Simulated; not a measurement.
Polymorphs of ZnCu2GeS4, each relaxed with the unnamed program at the PBEsol level (PAW):

A: I-4
a = b = 5.2670 Å, c = 10.4833 Å, α = β = γ = 90.00°

```csv
atom,site,symmetry,x,y,z
Cu,2a,-4..,0.0000,0.0000,0.0000
Cu,2c,-4..,0.0000,0.5000,0.2500
Zn,2d,-4..,0.5000,0.0000,0.2500
Ge,2b,-4..,0.0000,0.0000,0.5000
S,8g,1,0.2443,0.2541,0.3763
```

B: I-42m
a = b = 5.255 Å, c = 10.528 Å, α = β = γ = 90.00°

```
atom  site  symmetry       x       y       z
----  ----  --------  ------  ------  ------
Zn      2a      -42m  0.0000  0.0000  0.0000
Cu      4d      -4..  0.0000  0.5000  0.2500
Ge      2b      -42m  0.0000  0.0000  0.5000
S       8i       ..m  0.2560  0.2560  0.1288
```

### Question
Put the candidates in order of energy per atom at 0 K, lowest first, for PBEsol.

### Answer
A (+0 meV/atom), B (+4 meV/atom)

### Question
Give each one's gap.

### Answer
A 0.60 eV; B 0.40 eV.

Standing as an ambient phase not checked: B. All cells were relaxed under the symmetry of their starts (and spin orders); stability against distortions was not tested throughout. Rows with no word on spin ran without spin polarisation. Scalar-relativistic: spin–orbit coupling is off unless named, which matters more the heavier the elements.

Energies hold the estimated change up to a 700 eV cutoff; steps of a few meV lie near the error of the meshes.

Potentials: the later of the program's two PAW sets.
